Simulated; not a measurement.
Relaxed-ion elastic tensor of MgSnO₃ (cubic perovskite, Pm-3m) in GPa (Voigt order), DFT-PBEsol with PAW potentials; density 5.01 g/cm³, 12.66 Å³ per atom.

```
      1     2     3     4     5     6
-  ----  ----  ----  ----  ----  ----
1   321  89.1  89.1   0.0   0.0   0.0
2  89.1   321  89.1   0.0   0.0   0.0
3  89.1  89.1   321   0.0   0.0   0.0
4   0.0   0.0   0.0  54.5   0.0   0.0
5   0.0   0.0   0.0   0.0  54.5   0.0
6   0.0   0.0   0.0   0.0   0.0  54.5
```

Is the crystal mechanically stable?

Yes: the smallest eigenvalue of C is 54.5 GPa.

Work out the Voigt, Reuss and Hill averages.

K_V = 166, K_R = 166, K_H = 166; G_V = 79.0, G_R = 69.1, G_H = 74.0 GPa.

Give Young's modulus, Poisson's ratio, Pugh's ratio and the universal anisotropy index.

E = 9KG/(3K + G) = 193 GPa; ν = 0.31; K/G = 2.25 (ductile by the Pugh limit of 1.75); A_U = 5G_V/G_R + K_V/K_R − 6 = 0.71.

Estimate the sound speeds and the Debye temperature.

v_l = √((K + 4G/3)/ρ) = 7270 m/s, v_t = √(G/ρ) = 3840 m/s, mean 4300 m/s; Θ = (h/k)(3n/4πV)^(1/3) v_m = 549 K.

Give the Zener ratio and Young's modulus along [100], [110] and [111].

A = 2C44/(C11 − C12) = 0.47; 1/E = S11 − 2(S11 − S12 − S44/2)Γ with Γ = 0, 1/4, 1/3 gives 282, 167, 147 GPa.

The cell is a constructed one: a structure type filled with these elements; neither database checked (COD, Materials Project) lists it. Its standing as an ambient phase is unchecked. The PBEsol relaxation kept the symmetry of its start. At this level the phase is dynamically unstable (imaginary phonons). Spin–orbit coupling is left out wherever it is not named.

Potentials: the earlier of the program's two PAW sets. The files were generated under PBE; for other functionals the program regenerates the frozen cores, and for LDA and PBEsol the local potential too.
